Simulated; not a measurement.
# CuRhO₂, first-principles data

CuRhO₂:
```
CuRhO2
1.0
    1.53562     0.88659     5.63830
   -1.53562     0.88659     5.63830
    0.00000    -1.77318     5.63830
Cu Rh O
1 1 2
Direct
  0.00000   0.00000   0.00000
  0.50000   0.50000   0.50000
  0.89235   0.89235   0.89235
  0.10765   0.10765   0.10765
```

Space group R-3m (No. 166); conventional cell a = b = 3.071 Å, c = 16.915 Å, α = β = 90.00°, γ = 120.00°.

Method: plane-wave PAW PBEsol. The cell and atoms are relaxed at this level. Other levels are named where they apply.

### Cell and energy

```json
{
  "volume_per_atom": "11.51 Å³",
  "density": "7.15 g/cm³",
  "Formation energy from the elements (no fitted shifts)": "-0.62 eV/atom"
}
```

### Electronic structure

```json
{
  "band_gap": "0.66 eV (indirect)",
  "valence_band_maximum": "on the S2–F line, 15 % of the way from S2 (k = 0.000, 0.365, -0.365 in fractions of the reciprocal vectors)",
  "conduction_band_minimum": "off the standard path, at k = (0.091, 0.419, 0.419) in fractions of the reciprocal vectors",
  "smallest_direct_gap_on_the_standard_path": "1.02 eV",
  "electron_effective_mass": "0.36, 0.55, 0.94 mₑ (principal values)",
  "Electron effective mass with spin–orbit coupling": "0.37, 0.56, 0.96 mₑ (principal values)",
  "hole_effective_mass": "1.2, 1.8, 5.7 mₑ (principal values)",
  "Hole effective mass with spin–orbit coupling": "1.2, 1.9, 5.9 mₑ (principal values)",
  "HSE06 gap on the PBEsol cell": "2.30 eV",
  "Gap with spin–orbit coupling": "0.67 eV"
}
```

### Mechanics

```json
{
  "Bulk modulus (Birch–Murnaghan fit)": "173 GPa",
  "Pressure derivative B′": "3.5"
}
```

### Dielectric response

```json
{
  "Electronic dielectric constant ε∞ (DFPT)": "12.5 (xx = yy), 11.1 (zz)",
  "Born charges (a third of the trace)": "Cu +0.65, Rh +2.68, O -1.67 e"
}
```

### Charges

```json
{
 "bader_charges": "Cu +0.57, Rh +1.26, O -0.92 e"
}
```

The workflow started from a Materials Project entry (that database holds measured and hypothetical structures alike); the Crystallography Open Database files this formula in space group No. 166, but the cells were not matched. Whether it is the stable phase at ambient conditions was not checked. The PBEsol relaxation kept the symmetry of its start; its stability against distortions is not shown here. The run is not spin-polarised. No Hubbard U is applied. The references are the lowest solids computed at this level, not always the standard phases (solids in place of the gases). Scalar-relativistic: spin–orbit coupling is off unless named, which matters more the heavier the elements.

Potentials: the later of the program's two PAW sets.
